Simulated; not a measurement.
**Why doesn't this Mn$_{4}$Co$_{4}$Si$_{3}$P calculation finish?**

The cell (12 atoms) is Mn$_{4}$Co$_{4}$Si$_{3}$P as a small cell with a point defect and displaced atoms (not relaxed).

The calculation used DFT, PBE, PAW, plane waves, scalar-relativistic.

```yaml
crystal:
  lattice:
    - [5.78615, -0.002376, 0.025566]
    - [-0.001496, 3.749749, -0.00222]
    - [0.029924, -0.004127, 6.880809]
  atoms:
    - { symbol: Mn, position: [0.969312, 0.248971, 0.17094] }
    - { symbol: Mn, position: [0.518113, 0.768651, 0.67109] }
    - { symbol: Mn, position: [0.480071, 0.235897, 0.32343] }
    - { symbol: Mn, position: [0.022979, 0.745976, 0.830647] }
    - { symbol: Co, position: [0.162949, 0.24281, 0.56603] }
    - { symbol: Co, position: [0.315289, 0.746977, 0.073568] }
    - { symbol: Co, position: [0.659365, 0.250232, 0.921766] }
    - { symbol: Co, position: [0.816316, 0.748473, 0.434868] }
    - { symbol: Si, position: [0.770931, 0.25373, 0.618088] }
    - { symbol: P, position: [0.737058, 0.716368, 0.114829] }
    - { symbol: Si, position: [0.279136, 0.219244, 0.895279] }
    - { symbol: Si, position: [0.224832, 0.752277, 0.380745] }
hamiltonian:
  xc: pbe
  pseudopotentials: { kind: paw }
basis:
  ecutwfc: 420
kpoints:
  mp_grid: { grid: [3, 4, 2] }
scf:
  occupations: { method: fermi_dirac, width: 0.02 }
  lower_state_search: "off"
  algorithm: density_mixing
  max_iter: 50
  mixing: { algorithm: anderson, beta: 1.0, globalisation: backtrack }
output:
  forces: true
  stress: true
```

The starting density is a sum of atomic densities corrected by a trained network, so it is already close to self-consistency.

Spin is off, though the compound may be magnetic.

Launched as:
```sh
dft run input.yaml --threads 2 --pin off --max-ram 5120MiB --backend cpu --events-out ev --progress --plain --runs-dir out
```

It took 49 s on 2 threads of Arm Neoverse V1, on a shared host, peak memory 0.45 GiB.

```csv
iteration,Harris–Foulkes energy + 38765 (eV),density residual (eV)
13,0.6862,5.11e-04
14,0.6862,3.40e-04
15,0.6862,1.91e-04
16,0.6862,8.43e-05
17,0.6862,2.86e-05
18,0.6862,1.44e-05
19,0.6862,1.16e-04
22,0.6862,1.84e-05
25,0.6862,1.31e-05
28,0.6862,2.18e-06
32,0.6862,2.74e-06
35,0.6862,2.81e-06
38,0.6862,7.47e-07
41,0.6862,3.72e-06
43,0.6862,3.54e-06
44,0.6862,2.64e-06
45,0.6862,1.34e-07
46,0.6862,4.62e-07
47,0.6862,1.62e-06
```

The run ends with: did not converge after 50 iterations: dr2 = 1.62e-6 (threshold 1.00e-7), under the density mixer `anderson` [...]

Task: What is the cause, and what cures it?

Result: The setting at fault is “Anderson, β 1.0, backtracking line search”: with the default settings (MSR1 mixing, preconditioner Kerker) the same cell converges in 9 iterations, with no gap on the k-mesh. 
